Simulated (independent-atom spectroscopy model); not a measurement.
## Be₂Cr: microprobe k-ratios

Material: Be₂Cr, density 4.066 g/cm³ (from a DFT-relaxed cell). Simulated microprobe data: single-scattering Monte Carlo (8000 tracks, Dirac elastic cross sections, Joy-Luo stopping), k-ratios against notional pure-element standards, absorption on the way out, no fluorescence or Coster-Kronig feeding. H to Be give no line.

Input settings:

```yaml
task: "epma"
elements: ["Be", "Cr"]
counts: [2, 1]
density: 4.066   # g/cm^3
beam_energy: 25.0   # keV
take_off_angle: 40   # deg
```

Beam 25 keV at normal incidence, take-off angle 40°.

| line | mass share (%) | k-ratio | k / mass fraction | escaping fraction | mean depth (nm) |
| --- | --- | --- | --- | --- | --- |
| Cr Kα | 74.3 | 0.714 | 0.96 | 0.96 | 980 |

Run: 0.82 s of CPU time on 1 thread of Intel(R) Xeon(R) Processor @ 2.60GHz (shared host), peak memory 0.87 GiB. The time includes the standards where they had not yet been cached.
